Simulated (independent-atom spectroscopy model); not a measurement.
**Neutron scattering length density of CeNiC₂**

Material: CeNiC₂, density 7.012 g/cm³ (from a DFT-relaxed cell). Computed from tabulated neutron scattering lengths and cross sections; absorption goes as the wavelength, and magnetic scattering is left out.

Input settings:

```yaml
task: "neutron"
elements: ["Ce", "Ni", "C"]
counts: [1, 1, 2]
density: 7.012   # g/cm^3
wavelength: 1.798   # A
hydrogen: "none present"
```

Wavelength 1.798 Å.

| Item | Value |
| --- | --- |
| Scattering length density | 5.39 × 10⁻⁶ Å⁻² |
| Critical q | 0.0165 Å⁻¹ |
| Absorption coefficient | 0.0972 cm⁻¹ |
| Incoherent coefficient | 0.0986 cm⁻¹ |
| N × coherent cross section (no crystal structure) | 0.518 cm⁻¹ |
| 1/e length, absorption and incoherent | 51.1 mm |
| X-ray scattering length density at Cu Kα (rₑNΣf₁, Henke) | 49.8 × 10⁻⁶ Å⁻² |
